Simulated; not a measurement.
## How the vibrations of Hf2S change with volume

Computed with DFT LDA, scalar-relativistic, plane waves, PAW. Settings: 420 eV plane-wave cutoff, Γ-centred 12×12×4 mesh, Fermi-Dirac smearing of 0.15 eV. No spin polarisation. Phonons by linear response, acoustic sum rule imposed.

Relaxed structure:
```
CELL_PARAMETERS angstrom
3.31283 0.00000 0.00000
-1.65641 2.86899 0.00000
0.00000 0.00000 11.60632
ATOMIC_POSITIONS crystal
Hf 0.66667 0.33333 0.89883
Hf 0.33333 0.66667 0.39883
Hf 0.66667 0.33333 0.60117
Hf 0.33333 0.66667 0.10117
S 0.00000 0.00000 0.75000
S 0.00000 0.00000 0.25000
```

In a metal, frequencies depend on the k mesh and the smearing, soft modes most. Spin–orbit coupling is left out, which matters for heavy elements. A semilocal functional can close a gap that the real compound has.

Cells at 0.98 and 1.02 times the equilibrium volume were relaxed in shape and atoms as far as symmetry leaves them free; γ = −d ln ν / d ln V, modes matched by rank.

Question: Give the optical frequencies at Γ (cm⁻¹) at the three volumes and the mode Grüneisen parameters.

Answer:
```tsv
0.98 V	V	1.02 V	γ	degeneracy
74	73	73	0.45	2
87	84	82	1.37	2
115	112	109	1.33	2
121	118	115	1.42	1
138	134	131	1.23	1
158	153	148	1.66	1
278	271	263	1.39	2
285	278	270	1.31	2
341	330	318	1.72	1
342	330	319	1.73	1
```

Question: What pressures hold the two strained cells, and what bulk modulus follows?

Answer: 3.09 GPa at 0.98 V and -2.81 GPa at 1.02 V, so B = −dP/d ln V ≈ 147 GPa.

Wall time of the runs, where recorded: LDA fixed-volume relaxation (2 runs, 6 atoms), 55 to 65 s each; LDA cell relaxation (6 atoms), 77 s; LDA phonon run (3 runs), 5.7 to 7.4 min each. They ran on 2 threads of Intel Xeon Platinum 8259CL (Skylake/Cascade Lake) or Intel Xeon Platinum 8375C (Ice Lake). Each time covers all that its run computed. The hosts were shared, so the times are rough. The program was a development build.
